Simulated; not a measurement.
**Relaxing CsK$_{14}$**

All numbers below come from DFT PBE, scalar-relativistic, plane waves, PAW. (420 eV cutoff, 2×2×2 k-mesh, shifted by half a step, Gaussian smearing of 0.10 eV, no spin polarisation)

What was changed: Cs after trading places with the vacancy, charge +0, atoms relaxed.

Spin-orbit coupling is left out, which matters for the bands and energies of heavy elements.


Spin polarisation was left out.

Command:

```bash
dft run input.yaml --threads 4 --pin off --max-ram 8192MiB --backend cpu --events-out ev --progress --plain --runs-dir out
```

Input:

```yaml
crystal:
  lattice:
    - [10.5652609067, 0.0, 0.0]
    - [0.0, 10.5652609067, 0.0]
    - [0.0, 0.0, 10.5652609067]
  atoms:
    - { symbol: Cs, position: [0.25, 0.25, 0.25] }
    - { symbol: K, position: [0.5, 0.0, 0.0] }
    - { symbol: K, position: [0.0, 0.5, 0.0] }
    - { symbol: K, position: [0.0, 0.0, 0.5] }
    - { symbol: K, position: [0.5, 0.5, 0.0] }
    - { symbol: K, position: [0.5, 0.0, 0.5] }
    - { symbol: K, position: [0.75, 0.25, 0.25] }
    - { symbol: K, position: [0.0, 0.5, 0.5] }
    - { symbol: K, position: [0.25, 0.75, 0.25] }
    - { symbol: K, position: [0.25, 0.25, 0.75] }
    - { symbol: K, position: [0.5, 0.5, 0.5] }
    - { symbol: K, position: [0.75, 0.75, 0.25] }
    - { symbol: K, position: [0.75, 0.25, 0.75] }
    - { symbol: K, position: [0.25, 0.75, 0.75] }
    - { symbol: K, position: [0.75, 0.75, 0.75] }
basis:
  ecutwfc: 420
  xc_grid: 2
kpoints:
  mp_grid: { grid: [2, 2, 2], shift: [0.5, 0.5, 0.5] }
hamiltonian:
  xc: pbe
scf:
  occupations: { method: gaussian, width: 0.1 }
output:
  forces: true
  stress: false
  eigenvalues: true
relax:
  adjacent_minimum: "off"
  f_tol: 0.02
  max_steps: 60
```

F is the free energy.

Steps:

```
step F − F(1) (eV) largest force component (eV/Å)
   1         0.0000                           0.065
   2        -0.0143                           0.056
   3        -0.0598                           0.024
   4        -0.0669                           0.006
   5        -0.0675                           0.004
   6        -0.0678                           0.001
```

Relaxed structure:

```xyz
15
Lattice="10.5653 0.0000 0.0000 0.0000 10.5653 0.0000 0.0000 0.0000 10.5653" Properties=species:S:1:pos:R:3 pbc="T T T"
Cs    2.3989    2.3989    2.3989
K     5.3799   -0.0713   -0.0713
K    -0.0713    5.3799   -0.0713
K    -0.0713   -0.0713    5.3799
K     5.3386    5.3386   -0.0627
K     5.3386   -0.0627    5.3386
K     7.9146    2.5929    2.5929
K    -0.0627    5.3386    5.3386
K     2.5929    7.9146    2.5929
K     2.5929    2.5929    7.9146
K     5.3395    5.3395    5.3395
K     8.0588    8.0588    2.5399
K     8.0588    2.5399    8.0588
K     2.5399    8.0588    8.0588
K     8.0434    8.0434    8.0434
```

Symmetry: R3m, No. 160, trigonal system. The conventional cell has a = 14.942 Å, b = 14.942 Å, c = 18.300 Å, α = 90.00°, β = 90.00°, γ = 120.00°. K (site symmetry m) is surrounded by 7 K at 4.37 to 4.64 Å and 1 Cs at 4.59 Å. Around K (site symmetry m) lie 10 K at 4.46 to 5.10 Å. K (site symmetry 3m) has 7 K at 4.37 to 4.68 Å as nearest neighbours.

The run converged. Time: 43 s on 4 threads of Arm Neoverse V1 (shared host), peak memory 1.3 GiB.